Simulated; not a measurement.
### Question
V2CdO6 in space group C2/m (No. 12; Pearson symbol mS18) is relaxed with the unnamed program at the PBEsol level (PAW). What lattice parameters of the conventional cell result?

### Answer
a = 10.077 Å, b = 3.572 Å, c = 7.105 Å, β = 101.6°.

### Question
Give the free coordinates with the occupied sites.

### Answer
In one choice of origin and axes:

| atom | site | symmetry | x | y | z |
|---|---|---|---|---|---|
| V | 4i | m | 0.2417 | 0.0000 | 0.1768 |
| Cd | 2c | 2/m | 0.5000 | 0.5000 | 0.5000 |
| O | 4i | m | 0.0971 | 0.0000 | 0.2464 |
| O | 4i | m | 0.2588 | 0.5000 | 0.1045 |
| O | 4i | m | 0.3684 | 0.0000 | 0.3718 |

### Question
Is it a metal or does it have a gap at this level?

### Answer
A gap of 2.54 eV, direct.

The first step of the workflow began from a Materials Project structure, measured or hypothetical; the Crystallography Open Database files this formula in space group No. 12, but the cells were not matched. Whether it is the stable phase at ambient conditions was not checked. Symmetry was held in the PBEsol relaxation; its stability against distortions is not shown here. No spin polarisation was allowed. No Hubbard U is applied. Spin–orbit coupling is left out wherever it is not named.

Potentials: the later of the program's two PAW sets.
